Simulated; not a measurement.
**LuSi2Ir2: reading a single point**

```
CELL_PARAMETERS angstrom
0.00000 4.04018 0.00000
4.04018 0.00000 0.00000
2.02009 2.02009 -4.97022
ATOMIC_POSITIONS crystal
Si 0.37200 0.37200 0.25600
Si 0.62800 0.62800 0.74400
Ir 0.75000 0.25000 0.50000
Ir 0.25000 0.75000 0.50000
Lu 0.00000 0.00000 0.00000
```

The numbers come from plane-wave PAW DFT: r2SCAN, no spin polarisation, 500 eV, 9×9×9 Γ-centred k points, fermi-dirac occupations (width 0.1 eV). Nothing was relaxed.

Problem. What happens at the Fermi level?

Solution. It is a metal, with about 1.4 states/eV a cell as the mean within 0.25 eV of the Fermi level, mostly Ir d (31 %), Lu d (31 %) and Si p (21 %).

Problem. Is the cell too large or too small?

Solution. The pressure is 0.8 GPa (compression positive), so with the atoms held at these fractions the cell would first expand; the forces are large, so a full relaxation may end otherwise. The principal stresses -1.0, 1.6, 1.6 GPa differ, so its shape would change too.

Problem. Give the Bader charges.

Solution. Bader charges in e: Lu +1.78, Si +0.94, Ir -1.83. In the mean Lu gives up most and Ir takes most.

Problem. What is the formation energy?

Solution. -1.10 eV an atom against the elements' usual phases (free molecules for gases, crystals otherwise, with no correction for O₂ or N₂), so it is bound against them; other compounds may still compete. Relaxing would lower it.

Problem. Where is the largest force?

Solution. The largest is on Si2 (and as large on other atoms): 1.71 eV/Å, components (0.00, 0.00, -1.71). It makes 121° with the line to a nearest neighbour, Ir3 at 2.36 Å.

Origin: a known structure type with other elements, at an estimated volume, so it need not be a known compound. Caveats: atoms or cell far from equilibrium.

It took 78 s on 1 thread of Intel(R) Xeon(R) 6975P-C (Granite Rapids), with other jobs on the host, peak memory 0.86 GiB, starting from a saved density. The time holds forces, stress, Bader, DOS, bands, ELF.
